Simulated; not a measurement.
Relaxed ZrSe2 (CdI2 type):

```xyz
3
Lattice="3.7885 0.0000 0.0000 -1.8943 3.2810 0.0000 0.0000 0.0000 6.1821" Properties=species:S:1:pos:R:3 pbc="T T T"
Zr     0.0000     0.0000     0.0000
Se     0.0000     2.1873     1.5685
Se     1.8943     1.0937     4.6136
```

Scan: atom 1 (Zr, nearest neighbour Se at 2.692 Å; its periodic images, 3.8 Å or more away, move with it) is displaced along Cartesian z, direction (0.000, 0.000, 1.000) in Cartesian axes, by s. The other atoms stay.

All values below come from r2SCAN+rVV10 (plane waves to 500 eV, PAW, scalar-relativistic). k mesh 8×8×5 (Γ-centred), Fermi-Dirac smearing 0.05 eV. F∥ is the force on the atom along that direction. ZrSe2 is run without spin polarisation. ZrSe2 was relaxed with its symmetry unable to fall.

```json
[
 {"s (Å)": "-0.270", "F∥ (eV/Å)": "3.663"},
 {"s (Å)": "-0.216", "F∥ (eV/Å)": "2.930"},
 {"s (Å)": "-0.162", "F∥ (eV/Å)": "2.193"},
 {"s (Å)": "-0.108", "F∥ (eV/Å)": "1.457"},
 {"s (Å)": "-0.054", "F∥ (eV/Å)": "0.727"},
 {"s (Å)": "0.000", "F∥ (eV/Å)": "0.000"},
 {"s (Å)": "0.054", "F∥ (eV/Å)": "-0.727"},
 {"s (Å)": "0.108", "F∥ (eV/Å)": "-1.457"},
 {"s (Å)": "0.162", "F∥ (eV/Å)": "-2.193"},
 {"s (Å)": "0.216", "F∥ (eV/Å)": "-2.930"},
 {"s (Å)": "0.270", "F∥ (eV/Å)": "-3.663"}
]
```

Q: What is the force constant k = d²E/ds² of this move at s = 0?

A: 13.4 eV/Å². The forces along the line at the two nearest points give (0.727 − (-0.727)) / (2·0.054) = 13.46 eV/Å²; the next pair corrects for the finite step.

(A displaced cell: forces are minus the slopes of the energy, force constants its curvatures, and phonons follow from these.)
